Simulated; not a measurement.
Relaxed candidate structures of Cs2P3:

A. C2/m (No. 12), mS20; a = 15.637 Å, b = 5.296 Å, c = 9.359 Å, α = γ = 90.00°, β = 95.43°; P 4i (0.468, 0.000, 0.391); P 4i (0.176, 0.500, 0.220); P 4i (0.044, 0.500, 0.212); Cs 4i (0.377, 0.500, 0.068); Cs 4i (0.147, 0.000, 0.461)

B. P4/mbm (No. 127), tP10; a = b = 10.1476 Å, c = 3.7059 Å, α = β = γ = 90.00°; P 2a (0.000, 0.000, 0.000); P 4h (0.068, 0.432, 0.500); Cs 4g (0.282, 0.218, 0.000)

C. P4/mmm (No. 123), tP10; a = 5.7552 Å, b = 5.7552 Å, c = 10.5123 Å, α = 90.00°, β = 90.00°, γ = 90.00°; Cs 4i (0.000, 0.500, 0.204); P 1c (0.500, 0.500, 0.000); P 4k (0.191, 0.191, 0.500); P 1d (0.500, 0.500, 0.500)

D. Pmmm (No. 47), oP5; a = 4.2922 Å, b = 6.6636 Å, c = 7.4881 Å, α = β = γ = 90.00°; Cs 1g (0.000, 0.500, 0.500); Cs 1b (0.500, 0.000, 0.000); P 1d (0.500, 0.000, 0.500); P 2q (0.000, 0.000, 0.353)

Question: Put the candidates in order of energy per atom, lowest first, for r2SCAN (plane waves to 500 eV, PAW, scalar-relativistic).

Answer: A (reference, the lowest among the structures calculated here), D (+0.30 eV/atom), C (+0.40 eV/atom), B (+0.68 eV/atom)

Question: Give each candidate's band gap.

Answer: No gap: B, C, D. A: 0.27 eV (no spin-orbit coupling).

Probably no minimum, since a slightly shaken restart fell lower: P4/mbm, tP10 (by 0.68 eV/atom, to C2/m). Each run could gain symmetry but not lose that of its start, so entries can be saddle points. All of these are generated cells (placed on structure types, drawn at random, substituted or restacked) that were not matched to a known phase here. The real structure of this composition may not be among these. Static energies at zero pressure. Each cell has its own k-point mesh; energy differences are given only to the digits this allows. No spin polarisation in the result. Gaps of cells over 8 atoms come from the SCF mesh and high-symmetry points alone.
